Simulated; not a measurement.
**CsTlH2 and its competing phases**

Theory: DFT PBE, scalar-relativistic, plane waves, PAW. Settings: cutoff 420 eV, Γ-centred meshes spaced at most about 0.3 Å⁻¹, and about 0.25 Å⁻¹ or finer for metals (2π included), Gaussian smearing. No spin polarisation.

Energies over the elements count from the elements' standard structures at the same level (H₂ as a molecule), with no fitted energy shifts.

All energies are static (0 K, no zero-point motion). These runs have no spin–orbit coupling, which can matter for Tl. With hydrogen, zero-point motion can shift formation energies by some tens of meV/atom.

The competitors are the elements and 1 reference phase of this chemical system (from databases or known types: CsH), relaxed at the same level; other known phases may be missing.

The candidate was reached from: perovskite family, infinite layers.

Space group P4/mmm (No. 123). a = 4.819 Å, b = 4.819 Å, c = 3.962 Å, α = 90.00°, β = 90.00°, γ = 90.00°
| atom | site | symmetry | x | y | z |
| --- | --- | --- | --- | --- | --- |
| Cs | 1d | 4/mmm | 0.5000 | 0.5000 | 0.5000 |
| Tl | 1a | 4/mmm | 0.0000 | 0.0000 | 0.0000 |
| H | 2f | mmm. | 0.0000 | 0.5000 | 0.0000 |

Question: Into what would it decompose?

Answer: Its formation energy is 0.131 eV/atom. The lowest competing mixture at this composition is this:

| phase | space group | source | share of atoms | ΔE_f (eV/atom) |
| --- | --- | --- | --- | --- |
| Tl | - | element | 0.2500 | -0.0014 |
| H₂ gas | - | element | 0.2500 | 0.000 |
| CsH | Fm-3m (No. 225) | textbook type | 0.5000 | -0.161 |

The lowest database cell of Tl (-0.0014) lies slightly below the reference, hence the non-zero entry.

The mixture lies at -0.081 eV/atom, and the candidate lies 0.21 eV/atom above it. The candidate matches no cell in the subsets of the Crystallography Open Database and the Materials Project at hand. Such a cell could exist only far from equilibrium.
